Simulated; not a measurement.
K2PtCl4 in space group P4/mmm (No. 123; K on 2e, Pt on 1a, Cl on 4j), the unnamed program at the PBEsol level (PAW). The conduction-band minimum lies at M, with 1 equivalent valley. Second derivatives d²E/dk² of the lowest band at one valley (eV·Å²), along Cartesian directions:

| direction | d²E/dk² |
|---|---|
| [100] | 12.57 |
| [010] | 12.57 |
| [001] | 1.366 |
| [110] | 12.57 |
| [101] | 6.970 |
| [011] | 6.970 |

Task: Find the principal effective masses, the density-of-states mass and the conductivity mass.

Result: Off-diagonal terms follow from H_xy = H[110] − (H_xx + H_yy)/2, and m*/mₑ = 7.620 eV·Å² over each eigenvalue: 0.61, 0.61, 5.6. One valley's DOS mass (m₁m₂m₃)^(1/3) = 1.3, conductivity mass 3/(Σ 1/mᵢ) = 0.86 mₑ.

Task: What effective density of states Nc follows at 300 K for parabolic valleys?

Result: Nc = 2.509e19 × 1 × (1.3)^(3/2) ≈ 3.7e19 cm⁻³.

The workflow started from a Materials Project entry (that database holds measured and hypothetical structures alike); the Crystallography Open Database files this formula in space group No. 123, but the cells were not matched. Whether it is the stable phase at ambient conditions was not checked. Symmetry was held in the PBEsol relaxation; its stability against distortions is not shown here. No spin polarisation was allowed. Scalar-relativistic: spin–orbit coupling is off unless named, which matters more the heavier the elements.

Potentials: the later of the program's two PAW sets.

Edges and masses are those of Kohn–Sham bands, whose gap is no quasiparticle gap.
